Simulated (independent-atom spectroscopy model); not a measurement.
# Electron backscattering and penetration of Na₅Br₄Cl

Material: Na₅Br₄Cl, density 3.086 g/cm³ (from a DFT-relaxed cell). Monte Carlo simulation with 6000 electron tracks, free-atom Dirac elastic cross sections and the Joy-Luo stopping power; no straggling, secondaries or channelling.

Beam tilt 30° from the normal.

| beam (keV) | backscatter coefficient | mean exit energy / beam energy | depth holding 99 % of tracks (nm) | median deposition depth (nm) | radius holding 90 % of exits (nm) |
| --- | --- | --- | --- | --- | --- |
| 3 | 0.32 | 0.68 | 140 | 41 | 77 |
| 15 | 0.32 | 0.69 | 1800 | 540 | 1100 |
| 50 | 0.32 | 0.70 | 14000 | 4300 | 8400 |

Run: 1.9 s of CPU time on 1 thread of Intel(R) Xeon(R) Processor @ 2.60GHz (shared host), peak memory 0.87 GiB.
